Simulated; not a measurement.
**FrBr (CsCl-type structure)**

Method: r²SCAN, scalar-relativistic; no spin polarisation; PAW, 600 eV, Γ-centred 6×6×6 mesh, 0.05 eV Gaussian smearing; PAW files: the program's generated set soft_2.

```xyz
2
Lattice="4.4081 0.0000 0.0000 0.0000 4.4081 0.0000 0.0000 0.0000 4.4081" Properties=species:S:1:pos:R:3 pbc="T T T"
Fr    0.0000    0.0000    0.0000
Br    2.2040    2.2040    2.2040
```

The cell came from substitution into a structure type; whether the compound takes it is for experiment to say.

Cell and atoms are those of this level's equilibrium.

Elastic constants come from the stress of slightly strained cells with relaxed atoms, in GPa, Voigt order xx, yy, zz, yz, xz, xy in the Cartesian frame of the vectors above.

```
29.1  8.1  8.1  0.0  0.0  0.0
 8.1 29.1  8.1  0.0  0.0  0.0
 8.1  8.1 29.1  0.0  0.0  0.0
 0.0  0.0  0.0  8.1  0.0  0.0
 0.0  0.0  0.0  0.0  8.1  0.0
 0.0  0.0  0.0  0.0  0.0  8.1
```

Work out the Voigt, Reuss and Hill moduli.

Voigt: K = (C11 + C22 + C33 + 2(C12 + C13 + C23))/9 = 15.1 GPa, G = (C11 + C22 + C33 − C12 − C13 − C23 + 3(C44 + C55 + C66))/15 = 9.1 GPa. Reuss, from the compliances S = C⁻¹: K = 15.1 GPa, G = 8.9 GPa. Hill means: K = 15.1 GPa, G = 9.0 GPa.

And Young's modulus, Poisson's ratio, Pugh's ratio and the anisotropy?

E = 9KG/(3K + G) = 22 GPa, ν = (3K − 2G)/(6K + 2G) = 0.25, K/G = 1.68 (under the 1.75 that Pugh's rule, made for metals, takes as the line between brittle and ductile), universal anisotropy index 5G_V/G_R + K_V/K_R − 6 = 0.08. The eigenvalues of C are 8.1, 8.1, 8.1, 21, 21, 45 GPa, all positive.

What sound velocities and Debye temperature follow for a polycrystal?

With a density of 5.872 g/cm³ (mean mass 151.5 u, 42.83 Å³/atom), K = 15.12 and G = 8.96 GPa from the unrounded constants, v_l = √((K + 4G/3)/ρ) = 2150 m/s and v_t = √(G/ρ) = 1240 m/s. The mean [(1/v_l³ + 2/v_t³)/3]^(−1/3) is 1370 m/s, and θ_D = (ħ/k_B)(6π²/V)^(1/3) v_m ≈ 117 K, with V the volume an atom. This is the low-temperature, elastic estimate.

For a cubic crystal three numbers say it all: C11 = 29.1, C12 = 8.1, C44 = 8.1 GPa. K = (C11 + 2C12)/3 = 15.1 GPa. The two shear moduli are C44 and C′ = (C11 − C12)/2 = 10.5 GPa, so Zener's ratio C44/C′ is 0.77: the crystal is stiffest along ⟨100⟩ and softest along ⟨111⟩. The Cauchy pressure C12 − C44 is 0.0 GPa; pair forces would make it zero if every atom sat on a centre of inversion, as here.

The equation of state, an independent route, gives B0 = 15.1 GPa, against 15.1 GPa here.

For elements this heavy, spin–orbit coupling would shift levels and gaps; it isn't included here.

Wall-clock times with 2 atoms in the input, where recorded: r2SCAN single point (6 runs), 3.3 to 11 s each; r2SCAN elastic-constant run, 29 s. They ran on 2 threads (processor not recorded). The times give a sense of scale, and aren't a controlled comparison. The program was a development build.
